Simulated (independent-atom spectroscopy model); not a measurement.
Calculated: specular X-ray reflectivity by Parratt recursion with Névot-Croce roughness and Henke factors; no beam divergence or background; θ is the grazing angle of incidence, not 2θ. Photon energy 8047.8 eV (λ = 1.5406 Å).

Q: A film of WO₃ lies on Si (density 2.33 g/cm³, roughness 0.55 nm). What thickness, density and surface roughness give this curve?

(θ (°), log₁₀ R): (0.100, -0.02), (0.150, -0.03), (0.200, -0.05), (0.250, -0.16), (0.300, -0.30), (0.350, -0.49), (0.400, -0.75), (0.450, -1.08), (0.500, -1.51), (0.550, -2.07), (0.600, -2.71), (0.650, -2.73), (0.700, -2.49), (0.750, -2.39), (0.800, -2.40), (0.850, -2.50), (0.900, -2.67), (0.950, -2.93), (1.000, -3.29), (1.050, -3.72), (1.100, -3.91), (1.150, -3.71), (1.200, -3.53), (1.250, -3.46), (1.300, -3.46), (1.350, -3.55), (1.400, -3.70), (1.450, -3.93), (1.500, -4.23), (1.550, -4.54), (1.600, -4.65), (1.650, -4.52), (1.700, -4.38), (1.750, -4.31), (1.800, -4.32), (1.850, -4.38), (1.900, -4.51), (1.950, -4.71), (2.000, -4.95), (2.050, -5.18), (2.100, -5.29), (2.150, -5.24), (2.200, -5.15), (2.250, -5.10), (2.300, -5.10), (2.350, -5.16), (2.400, -5.27), (2.450, -5.42), (2.500, -5.61), (2.550, -5.80), (2.600, -5.91), (2.650, -5.92), (2.700, -5.88), (2.750, -5.85), (2.800, -5.86), (2.850, -5.92), (2.900, -6.01), (2.950, -6.14), (3.000, -6.29), (3.050, -6.43)

A: The curve was made with thickness 8.58 nm, density 6.61 g/cm³ and roughness 0.4 nm. In a fit the fringe spacing fixes the thickness, the fringe contrast, and the critical angle where the film's is the higher one, the density, and the decay at high angle the roughness. Three successive clear minima on this grid, from 1.6° to 2.65°, give λ/(2Δsin θ) ≈ 8.4 nm without a refraction correction.
